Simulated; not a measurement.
TaAs (NbAs type, space group I4_1md)

```
CELL_PARAMETERS angstrom
     -1.73153     1.73153     5.86650
      1.73153    -1.73153     5.86650
      1.73153     1.73153    -5.86650
ATOMIC_POSITIONS crystal
  Ta 0.99912 0.99912 0.00000
  Ta 0.74912 0.24912 0.50000
  As 0.41688 0.41688 0.00000
  As 0.16688 0.66688 0.50000
```

Scan: atom 2 (Ta, nearest neighbour As at 2.622 Å; its periodic images, 3.46 Å or more away, move with it) is displaced along Cartesian z, direction (0.000, 0.000, 1.000) in Cartesian axes, by s. The other atoms stay.

Level of theory: PBE (plane waves to 420 eV, PAW, scalar-relativistic). k mesh 15×15×15 (Γ-centred), Fermi-Dirac smearing 0.05 eV. With partly filled bands, energies and forces of such displacements shift with the k mesh and the smearing. F∥ is the force on the atom along that direction. At this level the bands of TaAs touch or barely overlap. Spin-orbit coupling is left out, though Ta is heavy. TaAs is run without spin polarisation. TaAs was relaxed with its symmetry unable to fall.

```json
[
 {"s (Å)": "-0.260", "F∥ (eV/Å)": "3.034"},
 {"s (Å)": "-0.208", "F∥ (eV/Å)": "2.561"},
 {"s (Å)": "-0.156", "F∥ (eV/Å)": "2.020"},
 {"s (Å)": "-0.104", "F∥ (eV/Å)": "1.410"},
 {"s (Å)": "-0.052", "F∥ (eV/Å)": "0.735"},
 {"s (Å)": "0.000", "F∥ (eV/Å)": "0.000"},
 {"s (Å)": "0.052", "F∥ (eV/Å)": "-0.789"},
 {"s (Å)": "0.104", "F∥ (eV/Å)": "-1.622"},
 {"s (Å)": "0.156", "F∥ (eV/Å)": "-2.485"},
 {"s (Å)": "0.208", "F∥ (eV/Å)": "-3.378"},
 {"s (Å)": "0.260", "F∥ (eV/Å)": "-4.313"}
]
```

What is the force constant k = d²E/ds² of this move at s = 0?

14.7 eV/Å². The forces along the line at the two nearest points give (0.735 − (-0.789)) / (2·0.052) = 14.65 eV/Å²; the next pair corrects for the finite step.

(A displaced cell: forces are minus the slopes of the energy, force constants its curvatures, and phonons follow from these.)
